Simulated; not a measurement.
## CoO, first-principles data

CoO:
```yaml
crystal:
  lattice:
    - [2.81547, 0.00000, 0.00000]
    - [-1.40774, 2.43827, 0.00000]
    - [0.00000, 0.00000, 5.38229]
  atoms:
    - { symbol: Co, position: [0.00000, 0.00000, 0.00000] }
    - { symbol: Co, position: [0.00000, 0.00000, 0.50000] }
    - { symbol: O, position: [0.33333, 0.66667, 0.25000] }
    - { symbol: O, position: [0.66667, 0.33333, 0.75000] }
```
The run is spin-polarised; directions of the spins, atom by atom: ↑ ↓ 0 0.

Space group P6_3/mmc (No. 194), NiAs type; conventional cell a = b = 2.8155 Å, c = 5.3823 Å, α = β = 90.00°, γ = 120.00°.

Method: plane-wave PAW PBE. The cell and atoms are relaxed at this level. Other levels are named where they apply.

Cell and energy:

```
Property                                                       Value
-----------------------------------------------------  -------------
Volume per atom                                              9.24 Å³
Density                                                   6.74 g/cm³
Formation energy from the elements (no fitted shifts)  -0.58 eV/atom
```

Electronic structure:

```
Item                                                                        Value
------------------------------------  -------------------------------------------
Electronic character                                            metallic (no gap)
Density of states at the Fermi level  1.1 states/eV per atom (mean over ±0.08 eV)
```

Magnetism:

```
Property                   Result
--------------  -----------------
Magnetic order  antiferromagnetic
Net moment       0.00 μB per atom
```

The start of the workflow was typed in or built on a structure type; neither database checked (COD, Materials Project) lists it. It is not the phase usual at ambient conditions (space group No. 225). The PBE relaxation kept the symmetry of its start, as lowered by the spin order; its stability against distortions is not shown here. Magnetic state: antiferromagnetic, chosen from 3 collinear starts compared on coarse meshes (ties went to the first, and starts can fall back to one state), not a proven ground state. No Hubbard U is applied. The compound may be a true metal, but semilocal functionals without U, or a wrong spin order, can also close a gap. Point labels and valley counts follow the cell and symmetry of the run, lower than the named group. The references are the lowest solids computed at this level, not always the standard phases (solids in place of the gases).

Potentials: the earlier of the program's two PAW sets.
